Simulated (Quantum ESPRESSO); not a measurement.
## Band energies of BiSb monolayer

```
CELL_PARAMETERS angstrom
      4.16635     0.00000     0.00000
     -2.08317     3.60816     0.00000
      0.00000     0.00000    14.60000
ATOMIC_POSITIONS crystal
  Sb 0.33333 0.66667 0.05723
  Bi 0.00000 0.00000 0.94277
```

norm-conserving PBEsol (Quantum ESPRESSO, 80 Ry, with spin-orbit coupling); path ΓMKΓ; energies in eV from the valence-band maximum.

| k (1/Å) | point | band 30 | band 31 | band 32 | band 33 | band 34 | band 35 | band 36 | band 37 |
|---|---|---|---|---|---|---|---|---|---|
| 0.00 | Γ | 0.00 | 0.39 | 0.39 | 1.80 | 1.80 | 2.78 | 2.78 | 4.11 |
| 0.11 |  | -0.29 | 0.74 | 0.90 | 1.80 | 1.93 | 2.71 | 2.74 | 4.17 |
| 0.22 |  | -0.58 | 0.98 | 1.02 | 1.87 | 2.35 | 2.70 | 2.86 | 4.32 |
| 0.33 |  | -0.78 | 0.70 | 0.85 | 2.10 | 2.75 | 2.82 | 3.09 | 4.46 |
| 0.44 |  | -0.97 | 0.44 | 0.66 | 2.22 | 2.83 | 2.94 | 3.18 | 4.54 |
| 0.54 |  | -1.20 | 0.38 | 0.64 | 2.14 | 2.63 | 2.95 | 3.12 | 4.76 |
| 0.65 |  | -1.46 | 0.50 | 0.75 | 1.94 | 2.31 | 2.95 | 3.04 | 4.77 |
| 0.76 |  | -1.65 | 0.71 | 0.89 | 1.78 | 2.01 | 2.95 | 2.98 | 4.58 |
| 0.87 | M | -1.73 | 0.88 | 0.88 | 1.80 | 1.80 | 2.95 | 2.95 | 4.49 |
| 1.00 |  | -1.87 | 1.04 | 1.37 | 1.70 | 1.91 | 2.68 | 2.86 | 4.57 |
| 1.12 |  | -2.01 | 1.08 | 1.50 | 1.92 | 2.39 | 2.58 | 2.77 | 4.90 |
| 1.25 |  | -2.10 | 0.77 | 1.13 | 2.23 | 2.77 | 2.84 | 3.04 | 5.62 |
| 1.37 | K | -2.21 | 0.62 | 0.98 | 2.35 | 2.93 | 2.96 | 3.07 | 5.94 |
| 1.46 |  | -2.09 | 0.70 | 1.06 | 2.26 | 2.72 | 3.00 | 3.17 | 5.98 |
| 1.56 |  | -1.86 | 0.90 | 1.25 | 2.03 | 2.39 | 3.03 | 3.29 | 5.77 |
| 1.65 |  | -1.60 | 1.16 | 1.51 | 1.77 | 2.06 | 3.02 | 3.34 | 5.41 |
| 1.74 |  | -1.37 | 1.33 | 1.58 | 1.76 | 1.88 | 2.99 | 3.32 | 5.10 |
| 1.83 |  | -1.18 | 1.22 | 1.54 | 1.79 | 2.07 | 3.01 | 3.27 | 4.87 |
| 1.92 |  | -1.06 | 1.13 | 1.44 | 1.84 | 2.22 | 3.04 | 3.25 | 4.73 |
| 2.01 |  | -0.95 | 1.10 | 1.39 | 1.77 | 2.32 | 2.93 | 3.26 | 4.58 |
| 2.10 |  | -0.78 | 1.10 | 1.33 | 1.70 | 2.39 | 2.65 | 3.13 | 4.42 |
| 2.20 |  | -0.50 | 1.00 | 1.15 | 1.74 | 2.19 | 2.57 | 2.89 | 4.27 |
| 2.29 |  | -0.23 | 0.66 | 0.83 | 1.79 | 1.89 | 2.71 | 2.76 | 4.15 |
| 2.38 | Γ | 0.00 | 0.39 | 0.39 | 1.80 | 1.80 | 2.78 | 2.78 | 4.11 |

The PBEsol gap is 0.38 eV and nearly direct: the edges lie at Γ and 63 % of the way from Γ to M, the smallest direct gap within 0.02 eV of it. Another conduction extremum on the path lies within 0.02 eV, too close to call.

Geometry relaxed with PBEsol.

This is a model layer cut from the bulk structure; whether it is stable on its own was not checked.
